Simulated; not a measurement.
In2O3 (corundum, space group No. 167), PBEsol (plane waves, PAW). The conduction-band minimum lies at Γ, with 1 equivalent valley. Second derivatives d²E/dk² of the lowest band at one valley (eV·Å²), along Cartesian directions:

```tsv
direction	d²E/dk²
[100]	50.13
[010]	50.13
[001]	50.78
[110]	50.13
[101]	50.46
[011]	50.47
```

Question: Find the principal effective masses, the density-of-states mass and the conductivity mass.

Answer: Off-diagonal terms follow from H_xy = H[110] − (H_xx + H_yy)/2, and m*/mₑ = 7.620 eV·Å² over each eigenvalue: 0.15, 0.15, 0.15. One valley's DOS mass (m₁m₂m₃)^(1/3) = 0.15, conductivity mass 3/(Σ 1/mᵢ) = 0.15 mₑ.

Question: What effective density of states Nc follows at 300 K for parabolic valleys?

Answer: Nc = 2.509e19 × 1 × (0.15)^(3/2) ≈ 1.5e18 cm⁻³.

Space group R-3c (corundum). The first step of the workflow began from a Materials Project structure, measured or hypothetical; the Crystallography Open Database files this formula in space group No. 167, but the cells were not matched. It is not the phase usual at ambient conditions (space group No. 206). Symmetry was held in the PBEsol relaxation; its stability against distortions is not shown here. Spin–orbit coupling is left out wherever it is not named.

Potentials: the earlier of the program's two PAW sets. The files were generated under PBE; for other functionals the program regenerates the frozen cores, and for LDA and PBEsol the local potential too.

Edges and masses are those of Kohn–Sham bands, whose gap is no quasiparticle gap.
